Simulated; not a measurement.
CsCdF$_{3}$:
```xyz
5
Lattice="4.4616 0.0000 0.0000 0.0000 4.4616 0.0000 0.0000 0.0000 4.4616" Properties=species:S:1:pos:R:3 pbc="T T T"
Cs     0.0000     0.0000     0.0000
Cd     2.2308     2.2308     2.2308
F      0.0000     2.2308     2.2308
F      2.2308     0.0000     2.2308
F      2.2308     2.2308     0.0000
```

Relaxed with PBEsol. Special points in fractions of this cell's reciprocal vectors: Γ (0.000, 0.000, 0.000); X (0.000, 0.500, 0.000); M (0.500, 0.500, 0.000); R (0.500, 0.500, 0.500).

Task: List the band energies nearest the valence-band maximum at these points for plane-wave PAW PBEsol.

Result: In eV from the valence-band maximum; about four levels below and three above (degenerate sets whole), none deeper than 8.9 eV; points with the same levels are listed once.

```csv
k,below,above
Γ,-1.56 -1.56 -1.56 -1.19 -1.19 -1.19,3.23 7.38 7.38
X,-1.58 -1.58 -1.22 -1.22,5.72 7.43 8.24
M,-1.33 -1.33 -1.16 0.00,6.43 8.92 9.59 9.59
R,-1.07 -1.07 -1.07 0.00 0.00,7.05 7.05 7.05
```

Space group Pm-3m (cubic perovskite). The workflow started from a Materials Project entry (that database holds measured and hypothetical structures alike); the Crystallography Open Database copy checked does not list it. Its standing as an ambient phase is unchecked. Symmetry was held in the PBEsol relaxation; its stability against distortions is not shown here. Scalar-relativistic: spin–orbit coupling is off unless named, which matters more the heavier the elements.

Potentials: the later of the program's two PAW sets.
